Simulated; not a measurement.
Input file for the program:

Input:
```yaml
crystal:
  lattice:
    - [3.7760524603, 0.0, 0.0]
    - [0.0, 3.7760524603, 0.0]
    - [0.0, 0.0, 3.7760524603]
  atoms:
    - { symbol: Al, position: [0.5, 0.5, 0.5] }
    - { symbol: La, position: [0.0, 0.0, 0.0] }
    - { symbol: O, position: [0.5, 0.5, 0.0] }
    - { symbol: O, position: [0.5, 0.0, 0.5] }
    - { symbol: O, position: [0.0, 0.5, 0.5] }
kpoints:
  mp_grid: { grid: [4, 4, 4] }
hamiltonian:
  xc: hse06
  pseudopotentials: { kind: paw }
magnetization: { noncollinear: true, spin_orbit: true }
scf:
  n_extra_bands: 12
  occupations: { method: gaussian, width: 0.02 }
output:
  eigenvalues: true
  eigenstates:
    e_range: [-9.0, 15.3]
    kpoints:
      - [0.5, 0.5, 0.5]  # VBM
      - [0.0, 0.0, 0.0]  # CBM
      - [0.0, 0.0, 0.0]  # GAMMA
      - [0.5, 0.5, 0.5]  # R
      - [0.5, 0.5, 0.0]  # M
      - [0.0, 0.5, 0.0]  # X
```

Output (shortened):

```
Pseudopotential: Al, paw_fr, valence charge 3
Pseudopotential: La, paw_fr, valence charge 11
Pseudopotential: O, paw_fr, valence charge 6
Functional definition: HSE06
non-collinear run that drives no moment, with spin-orbit …
Crystal: 5 atoms, lattice volume = 53.841 Å³
Basis set: ecut = 420 eV, 1021 PW (Γ)
Bands: 44, of which v1, the nominal top of the filled ones, is band 32 counted from 1 (31 counted from 0)
Symmetry: 48 space group operations + 48 with time reversal
k-points: 10 of 64
Projection manifold: j_resolved (fully-relativistic pseudo-atomic orbitals)
SCF iter   1: F=—  HF=-8504.297241 eV  |F-HF|=—  |Δ(HF+E_count)|=         —  Δρ=4.92e-2  dr2=1.59e0  dr2_m=0.00e0 (ungated)  ethr=1.00e-1  |M|=0.00e0 ∫|m|=0.00e0 μB  |m|>n=0.0e0 m-floor=0.0e0 τ_xc=0.0e0  β_m=0.30  ⟨swp⟩=3.0  Hψ=1792  notcnv=0
preconditioner: auto → none
SCF iter   2: F=—  HF=-8504.118249 eV  |F-HF|=—  |Δ(HF+E_count)|=   1.79e-1  Δρ=3.04e-2  dr2=4.05e-1  dr2_m=0.00e0 (ungated)  ethr=4.96e-3  |M|=0.00e0 ∫|m|=0.00e0 μB  |m|>n=0.0e0 m-floor=0.0e0 τ_xc=0.0e0  β_m=0.44  ⟨swp⟩=4.3  Hψ=1172  notcnv=0
iter 3 solved again at ethr=1.13e-4 eV; its pass at ethr=1.26e-3 eV (dr2=3.62e-2 eV) is discarded
SCF iter   3: F=—  HF=-8504.107581 eV  |F-HF|=—  |Δ(HF+E_count)|=   1.07e-2  Δρ=1.08e-2  dr2=3.53e-2  dr2_m=0.00e0 (ungated)  ethr=1.13e-4  |M|=0.00e0 ∫|m|=0.00e0 μB  |m|>n=0.0e0 m-floor=0.0e0 τ_xc=0.0e0  β_m=0.58  ⟨swp⟩=4.6  Hψ=2230  notcnv=0
SCF iter   4: F=—  HF=-8504.125481 eV  |F-HF|=—  |Δ(HF+E_count)|=   1.79e-2  Δρ=7.10e-3  dr2=2.14e-2  dr2_m=0.00e0 (ungated)  ethr=1.10e-4  |M|=0.00e0 ∫|m|=0.00e0 μB  |m|>n=0.0e0 m-floor=0.0e0 τ_xc=0.0e0  β_m=0.45  ⟨swp⟩=4.8  Hψ=1444  notcnv=0
SCF iter   5: F=-8504.119893 eV  HF=-8504.120059 eV  |F-HF|=1.67e-4  |Δ(HF+E_count)|=   5.42e-3  Δρ=1.09e-3  dr2=3.93e-4  dr2_m=0.00e0 (ungated)  ethr=6.68e-5  |M|=0.00e0 ∫|m|=0.00e0 μB  |m|>n=0.0e0 m-floor=0.0e0 τ_xc=0.0e0  ⟨swp⟩=4.5  Hψ=1102  notcnv=0
SCF 1 stopped early in 5 iterations: F = -8504.119893 eV  dr2 = 3.93e-4
Crystal: 5 atoms, lattice volume = 53.841 Å³
Projection manifold: j_resolved (fully-relativistic pseudo-atomic orbitals)
Exchange kernel: α = 0.2500, screened, ω = 0.2079 Å⁻¹, Wigner–Seitz truncation, v(0) = 1028.6262 eV·Å³, q-mesh 4×4×4, nearest image of the exchange supercell L …
Frozen-core exchange: fock
SCF iter   1: F=—  HF=-8502.062794 eV  |F-HF|=—  |Δ(HF+E_count)|=         —  Δρ=1.05e-2  dr2=1.04e-1  dr2_m=0.00e0 (ungated)  ethr=1.23e-5  |M|=0.00e0 ∫|m|=0.00e0 μB  |m|>n=0.0e0 m-floor=0.0e0 τ_xc=0.0e0  β_m=0.30  ⟨swp⟩=10.8  Hψ=2478  notcnv=0
preconditioner: auto → none
SCF iter   2: F=—  HF=-8502.023474 eV  |F-HF|=—  |Δ(HF+E_count)|=   3.93e-2  Δρ=3.70e-3  dr2=9.58e-3  dr2_m=0.00e0 (ungated)  ethr=1.23e-5  |M|=0.00e0 ∫|m|=0.00e0 μB  |m|>n=0.0e0 m-floor=0.0e0 τ_xc=0.0e0  β_m=0.36  ⟨swp⟩=6.9  Hψ=1794  notcnv=0  defer=2
SCF iter   3: F=—  HF=-8502.041664 eV  |F-HF|=—  |Δ(HF+E_count)|=   1.82e-2  Δρ=2.82e-3  dr2=4.20e-3  dr2_m=0.00e0 (ungated)  ethr=1.23e-5  |M|=0.00e0 ∫|m|=0.00e0 μB  |m|>n=0.0e0 m-floor=0.0e0 τ_xc=0.0e0  β_m=0.36  ⟨swp⟩=5.5  Hψ=1536  notcnv=0
SCF iter   4: F=—  HF=-8502.040097 eV  |F-HF|=—  |Δ(HF+E_count)|=   1.57e-3  Δρ=1.41e-3  dr2=6.04e-4  dr2_m=0.00e0 (ungated)  ethr=1.23e-5  |M|=0.00e0 ∫|m|=0.00e0 μB  |m|>n=0.0e0 m-floor=0.0e0 τ_xc=0.0e0  β_m=0.61  ⟨swp⟩=4.8  Hψ=1222  notcnv=0
SCF iter   5: F=—  HF=-8502.039913 eV  |F-HF|=—  |Δ(HF+E_count)|=   1.84e-4  Δρ=1.85e-4  dr2=3.83e-5  dr2_m=0.00e0 (ungated)  ethr=1.58e-6  |M|=0.00e0 ∫|m|=0.00e0 μB  |m|>n=0.0e0 m-floor=0.0e0 τ_xc=0.0e0  β_m=0.57  ⟨swp⟩=4.1  Hψ=1094  notcnv=0
SCF iter   6: F=-8502.040188 eV  HF=-8502.040189 eV  |F-HF|=1.30e-6  |Δ(HF+E_count)|=   2.76e-4  Δρ=1.23e-4  dr2=4.77e-6  dr2_m=0.00e0 (ungated)  ethr=5.77e-8  |M|=0.00e0 ∫|m|=0.00e0 μB  |m|>n=0.0e0 m-floor=0.0e0 τ_xc=0.0e0  ⟨swp⟩=5.3  Hψ=1622  notcnv=0
SCF 2 stopped early in 6 iterations: F = -8502.040188 eV  dr2 = 4.77e-6
hybrid outer 1: dexx = +2.267e-2 eV, tail = 6.06e-5 eV
Crystal: 5 atoms, lattice volume = 53.841 Å³
Projection manifold: j_resolved (fully-relativistic pseudo-atomic orbitals)
Exchange kernel: α = 0.2500, screened, ω = 0.2079 Å⁻¹, Wigner–Seitz truncation, v(0) = 1028.6262 eV·Å³, q-mesh 4×4×4, nearest image of the exchange supercell L …
Frozen-core exchange: fock
SCF iter   1: F=—  HF=-8502.039232 eV  |F-HF|=—  |Δ(HF+E_count)|=         —  Δρ=1.20e-4  dr2=8.64e-6  dr2_m=0.00e0 (ungated)  ethr=9.48e-7  |M|=0.00e0 ∫|m|=0.00e0 μB  |m|>n=0.0e0 m-floor=0.0e0 τ_xc=0.0e0  β_m=0.30  ⟨swp⟩=7.1  Hψ=1318  notcnv=0
preconditioner: auto → none
iter 2 solved again at ethr=5.15e-10 eV; its pass at ethr=2.59e-8 eV (dr2=1.65e-7 eV) is discarded
SCF iter   2: F=—  HF=-8502.039230 eV  |F-HF|=—  |Δ(HF+E_count)|=   2.08e-6  Δρ=2.75e-5  dr2=3.38e-7  dr2_m=0.00e0 (ungated)  ethr=5.15e-10  |M|=0.00e0 ∫|m|=0.00e0 μB  |m|>n=0.0e0 m-floor=0.0e0 τ_xc=0.0e0  β_m=0.65  ⟨swp⟩=4.7  Hψ=2414  notcnv=0  defer=2
SCF iter   3: F=—  HF=-8502.039232 eV  |F-HF|=—  |Δ(HF+E_count)|=   1.41e-6  Δρ=1.47e-5  dr2=1.23e-7  dr2_m=0.00e0 (ungated)  ethr=5.15e-10  |M|=0.00e0 ∫|m|=0.00e0 μB  |m|>n=0.0e0 m-floor=0.0e0 τ_xc=0.0e0  β_m=0.65  ⟨swp⟩=5.7  Hψ=1556  notcnv=0
SCF iter   4: F=-8502.039232 eV  HF=-8502.039232 eV  |F-HF|=4.41e-9  |Δ(HF+E_count)|=   4.26e-8  Δρ=3.95e-6  dr2=8.14e-9  dr2_m=0.00e0 (ungated)  ethr=3.11e-10  |M|=0.00e0 ∫|m|=0.00e0 μB  |m|>n=0.0e0 m-floor=0.0e0 τ_xc=0.0e0  ⟨swp⟩=3.8  Hψ=918  notcnv=0
SCF 3 converged in 4 iterations: F = -8502.039232 eV  dr2 = 8.14e-9
hybrid outer 2: dexx = +1.567e-6 eV, tail = 3.45e-8 eV, Δε = 4.61e-3 eV (about 1.50e-4 eV left of the loop's levels)
NSCF: frozen V_eff on 6 k-points
hybrid SCF converged: 2 outer / 10 inner (+5 warm-up), last move |dexx| = 1.57e-6 eV, tail = 3.45e-8 eV
Stability not checked (fock_operator)
Magnetization: |M| = 0.0000 μB,  M = (+0.0000, +0.0000, +0.0000) μB
Absolute magnetization: 0.0000 μB (∫|m|)
  site 0: m = (+0.0000, +0.0000, +0.0000) μB, |m| = 0.0000 μB  (R = 0.78 Å)
  site 1: m = (+0.0000, +0.0000, +0.0000) μB, |m| = 0.0000 μB  (R = 1.10 Å)
  site 2: m = (+0.0000, +0.0000, +0.0000) μB, |m| = 0.0000 μB  (R = 0.78 Å)
  site 3: m = (+0.0000, +0.0000, +0.0000) μB, |m| = 0.0000 μB  (R = 0.78 Å)
  site 4: m = (+0.0000, +0.0000, +0.0000) μB, |m| = 0.0000 μB  (R = 0.78 Å)
Free energy (F): -8502.039232 eV
Frozen-core exchange: fock
Harris-Foulkes:  -8502.039232 eV  (|F-HF|=4.41e-9)
Internal energy: -8502.039232 eV  (E = F + TS)
E sigma→0 (E₀):  -8502.039232 eV
Fermi energy:    13.048692 eV
--- Per-component energies (eV) ---
  E_band       = 26.895792
  E_kinetic    = 757.729350
  E_local      = -1018.555616  (includes V_loc(G=0)·N_el)
  E_nonlocal   = 243.544683
  E_hartree    = 372.195024
  E_xc         = -327.685190
  E_vxc        = -373.535398  (∫ρ·V_xc dr)
  E_exx        = -85.745818  (= α·E_x^exact, valence–valence)
  E_paw        = -6355.266104  (= ΣΔE_a)
  E_vpaw       = -155.193142  (= ΣTr[D̂ρ^β])
  E_aug_tail   = 0.007517  (compensation charges beyond the density's cutoff)
  E_ewald      = -2087.973814
  E_core_change = -0.289263  (= ΣΔE_core)
  E_smearing   =  0.000000  (= −TS)
  E_closure    =  0.000000  (closes the sum)
  Σ components = -8502.039232   (vs F -8502.039232, Δ=0.00e0)
  [band-id]    e_kinetic+e_local+e_nonlocal+2·e_hartree+e_vxc+2·e_exx+e_vpaw+e_augmentation_tail = 26.895806   (vs E_band 26.895792, Δ=1.36e-5)
--- Band table (eV; the first three rows and the last of 10) ---
  k-point 0: bands = ["-21.6874", "-21.6874", "-9.2078", "-9.2078", "-7.0410", "-7.0410", "-7.0410", "-7.0410", "-5.8521", "-5.8521", "-3.4289", "-3.4289", "-3.4289", "-3.4289", "5.6902", "5.6902", "5.8979", "5.8979", "5.8979", "5.8979", "9.0161", "9.0161", …
  k-point 1: bands = ["-21.6319", "-21.6319", "-9.3859", "-9.3859", "-7.5511", "-7.5511", "-7.0048", "-7.0048", "-5.5412", "-5.5412", "-3.3023", "-3.3023", "-2.9371", "-2.9371", "5.6384", "5.6384", "5.7226", "5.7226", "5.9497", "5.9497", "8.3059", "8.3059", …
  k-point 2: bands = ["-21.5751", "-21.5751", "-9.6371", "-9.6371", "-7.7653", "-7.7653", "-6.9679", "-6.9679", "-5.3770", "-5.3770", "-3.1676", "-3.1676", "-2.5457", "-2.5457", "5.4487", "5.4487", "5.4531", "5.4531", "6.5019", "6.5019", "7.7347", "7.7347", …
  k-point 9: bands = ["-21.4045", "-21.4045", "-7.8311", "-7.8311", "-7.8292", "-7.8292", "-7.8292", "-7.8292", "-6.3992", "-6.3992", "-4.1792", "-4.1792", "-4.1792", "-4.1792", "2.4738", "2.4738", "7.6339", "7.6339", "8.1802", "8.1802", "8.1802", "8.1802", …
```

Cost: about 8 core-minutes (a rough figure) on shared cores.

The points marked VBM and CBM come from a semilocal run.

Space group Pm-3m (cubic perovskite). This is a known high-temperature phase of the composition, computed here at zero pressure and temperature. Symmetry was held in the HSE06 relaxation; its stability against distortions is not shown here.

Potentials: the later of the program's two PAW sets.

The program is a plane-wave DFT code.
